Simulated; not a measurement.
## Polymorphs and borrowed structures of Ca3SbP

Ca3SbP was placed in 5 structures, borrowed from other compounds or built from prototypes, and relaxed with PBEsol and then r2SCAN+rVV10, symmetry kept. Energies are static, from a final single point; gaps are the least over its mesh and special points. Computed values alone, no measurements; non-magnetic cells, some hypothetical.

```tsv
start	ends in	volume (Å³/atom)	energy, r2SCAN+rVV10 (meV/atom)	gap, r2SCAN+rVV10 (eV)	shaken (PBEsol)
Mn3GeC type (No. 140)	I4/mcm	30.36	20	1.23	not tested
Cs3BrO type (No. 194)	P6_3/mmc	28.78	241	metal	not tested
Ca3SiO type (No. 74)	Imma	30.67	7	1.60	not tested
Ba3NaN type (No. 194)	P6_3/mmc	28.78	241	metal	not tested
Ti3ZnN type (No. 63)	Cmcm	29.73	0	0.80	not tested
```
Energies count from the lowest cell; the last column tells what a randomly displaced small cell does when relaxed without symmetry, which tests only the distortions that fit it.

The two lowest cells, from Ti3ZnN type (No. 63) and Ca3SiO type (No. 74), differ by 7 meV an atom, too little for a functional to decide. Other structures, not tried here, could lie lower.

The start from Ba3NaN type (No. 194) relaxes into the same structure as Cs3BrO type (No. 194).

The cells in order of energy (the first three):
- Ti3ZnN type (No. 63): Cmcm, 29.73 Å³ an atom. Around Ca lie 2 P at 2.91 Å and 3 Sb at 3.30–3.44 Å; around Ca lie 2 P at 2.78 Å and 2 Sb at 3.10 Å; around Sb lie 8 Ca at 3.10–3.44 Å; around P lie 6 Ca at 2.78–2.91 Å.
- Ca3SiO type (No. 74): Imma, 30.67 Å³ an atom. Around Ca lie 2 P at 2.81 Å and 1 Sb at 3.13 Å; around Ca lie 2 P at 2.76 Å and 2 Sb at 3.28 Å; around Sb lie 5 Ca at 3.13–3.28 Å; around P lie 6 Ca at 2.76–2.81 Å.
- Mn3GeC type (No. 140): I4/mcm, 30.36 Å³ an atom. Ca has 2 P at 2.76 Å and 2 Sb at 3.29 Å; Ca has 2 P at 2.72 Å; Sb has 4 Ca at 3.29 Å; P has 6 Ca at 2.72–2.76 Å.

The lowest symmetric cell:
```
Ca Sb P
1.0
     2.15952   -6.93880    0.00000
     2.15952    6.93880    0.00000
     0.00000    0.00000    9.91932
Ca Sb P
6 2 2
Direct
  0.63447 0.36553 0.55670
  0.36553 0.63447 0.05670
  0.36553 0.63447 0.44330
  0.63447 0.36553 0.94330
  0.90970 0.09030 0.75000
  0.09030 0.90970 0.25000
  0.24968 0.75032 0.75000
  0.75032 0.24968 0.25000
  0.00000 0.00000 0.50000
  0.00000 0.00000 0.00000
```

Spin-orbit coupling is left out, which matters wherever the heavy atoms make up the band edges.

Wall times with 10 atoms in the input: PBEsol relaxation (5 runs), 27 s to 3.3 min each; r2SCAN+rVV10 single point (5 runs), 16 s to 2.1 min each; r2SCAN+rVV10 relaxation (5 runs), 62 s to 6.2 min each. They ran on 4 threads of various AMD EPYC, Arm Neoverse and Intel Xeon processors. Launch command: `dft run input.yaml --threads 4 --pin off --max-ram 4608MiB --backend cpu --events-out ev --progress --plain --runs-dir out`. The times give a sense of scale, and aren't a controlled comparison. The hosts were shared, and the program was a development build.
